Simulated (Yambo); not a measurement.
Here is the system:

```
CdCl2
1.0
    3.70117     0.00000     0.00000
   -1.85059     3.20531     0.00000
    0.00000     0.00000    15.90000
Cl Cd
2 1
Direct
  0.66667   0.33333   0.09384
  0.33333   0.66667   0.90616
  0.00000   0.00000   0.00000
```

Workflow: norm-conserving PBEsol (Quantum ESPRESSO, 102 Ry, scalar-relativistic), then G0W0 in Yambo (6×6×1 Γ-centred k mesh, bands 5 to 101 and a 6 Ry block in the screening, 101 bands in G with the Bruneval-Gonze terminator, plasmon pole fitted at 27.2 eV, slab-truncated Coulomb interaction, stochastic integration of W near q = 0).

Task: Give the PBEsol and G0W0 gaps between the band edges found on this mesh, and say where the edges lie.

Result: Edges: Γ → Γ. PBEsol: 4.03 eV; G0W0: 7.05 eV. Convergence of the G0W0 settings was not tested. Spin-orbit splittings are left out.

Geometry strained from the cell relaxed with PBEsol, atoms relaxed again.

This is a model layer cut from the bulk structure; whether it is stable on its own was not checked.
